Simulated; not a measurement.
An input:

Input:
```yaml
crystal:
  lattice:
    - [-2.1720035284, 2.1720035284, 5.5744537962]
    - [2.1720035284, -2.1720035284, 5.5744537962]
    - [2.1720035284, 2.1720035284, -5.5744537962]
  atoms:
    - { symbol: Eu, position: [0.0, 0.0, 0.0] }
    - { symbol: Al, position: [0.75, 0.25, 0.5] }
    - { symbol: Al, position: [0.25, 0.75, 0.5] }
    - { symbol: Al, position: [0.6142123629, 0.6142123629, 0.0] }
    - { symbol: Al, position: [0.3857876371, 0.3857876371, 0.0] }
kpoints:
  mp_grid: { grid: [13, 13, 13] }
hamiltonian:
  xc: r2scan
  pseudopotentials: { kind: paw }
magnetization: { spin_polarized: true }
scf:
  occupations: { method: gaussian, width: 0.1 }
relax:
  f_tol: 0.01
  max_steps: 60
  cell: { stress_tol: 0.008 }
output: { eigenvalues: true, populations: true }
```

Question: How many symmetry operations and irreducible k-points will the run report?

Answer: 16 operations, 196 of 2197 k-points.

Question: With a cutoff of 500 eV, how many plane waves at Γ?

Answer: 2669.

It took roughly 8 core-minutes on shared server cores.

Space group I4/mmm. The workflow started from a Materials Project entry (that database holds measured and hypothetical structures alike); the Crystallography Open Database copy checked does not list it. Whether it is the stable phase at ambient conditions was not checked. The r²SCAN relaxation kept the symmetry of its start; whether a distortion lowers the energy is not shown. The run started spin-polarised, from site moments left out of the input above, and ended ferromagnetic, the only order run, not a proven ground state. The cell computed holds one magnetic atom, so no antiferromagnetic order was within reach. Caveat: open 4f shells can settle in a state that is not the lowest. No Hubbard U is applied. Scalar-relativistic: spin–orbit coupling is off unless named, which matters more the heavier the elements.

Potentials: the later of the program's two PAW sets.

The program is a plane-wave DFT code.
